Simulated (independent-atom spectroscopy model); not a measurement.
## Na₂P₃HO₉: core-loss edges

Material: Na₂P₃HO₉, density 2.402 g/cm³ (from a DFT-relaxed cell). Calculated core-loss signals from Born partial cross sections, each subshell integrated from its own tabulated edge; fine structure, white lines and giant resonances are missing. The tabulated P 2p energy lies about 5 eV above that of elemental phosphorus, near the values of phosphates. Listed are K, p, d and f edges from 35 to 3200 eV; where a pair is split by more than 0.35 of the window only the lower edge is given, and overlap of windows is ignored.

Conditions: 80 keV beam, collection semi-angle 50 mrad, window 50 eV.

```
edge (eV)  assignment  relative intensity  cross section (b)
      135      P L2,3               100.0              74700
      532         O K                 7.2               1800
     1071        Na K                0.32                363
     2146         P K               0.081               60.2
```

Question: How do the shares of the listed intensity compare with the atomic fractions?

Answer: P: 93.0 % of the intensity, 20.0 % of the atoms; O: 6.7 % of the intensity, 60.0 % of the atoms; Na: 0.3 % of the intensity, 13.3 % of the atoms. Partial cross sections fall steeply with edge energy. No peak is listed for H (not excited, outside the range or under the cut).
